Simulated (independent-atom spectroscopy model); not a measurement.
## SmMnO₃: electron-excited X-ray lines

Material: SmMnO₃, density 7.267 g/cm³ (from a DFT-relaxed cell). Calculated thin-foil intensities (RBEB ionisation, xraylib yields and rates) for an ideal detector. Only a fixed set of main lines is modelled (Kα, Kβ; from Sc Lℓ, Lη, Lα, Lβ1-4,6,15, Lγ1-3; from Gd Mα and Mβ, which are rough), and Siegbahn partners within 80 eV are merged at their weighted mean. Lines under 0.5 % are left out.

Input settings:

```yaml
task: "edx"
elements: ["Sm", "Mn", "O"]
counts: [1, 1, 3]
density: 7.267   # g/cm^3
beam_energy: 120.0   # keV
range_end: 40   # keV
```

Conditions: 120 keV beam, spectrum up to 40 keV.

Peaks as energy (keV) (assignment, relative intensity): 0.525 (O Kα1,2, 100.0), 0.556 (Mn Lℓ, 5.6), 0.568 (Mn Lη, 1.6), 0.637 (Mn Lα1,2, 42.0), 0.648 (Mn Lβ1, 13.0), 0.720 (Mn Lβ3,4, 2.6), 4.993 (Sm Lℓ, 2.3), 5.589 (Sm Lη, 0.65), 5.633 (Sm Lα1,2, 56.6), 5.895 (Mn Kα1,2, 61.5), 6.196 (Sm Lβ4, 3.7), 6.206 (Sm Lβ1, 24.9), 6.317 (Sm Lβ3, 5.4), 6.370 (Sm Lβ6, 0.53), 6.490 (Mn Kβ1,3, 8.2), 6.587 (Sm Lβ2,15, 9.4), 7.183 (Sm Lγ1, 4.3), 7.482 (Sm Lγ2,3, 2.2), 39.522 (Sm Kα2, 1.8).

Q: How do the shares of the listed intensity compare with the atomic fractions?

A: Mn: 38.8 % of the intensity, 20.0 % of the atoms; Sm: 32.3 % of the intensity, 20.0 % of the atoms; O: 28.9 % of the intensity, 60.0 % of the atoms. Ionisation cross sections and fluorescence yields differ from line to line.
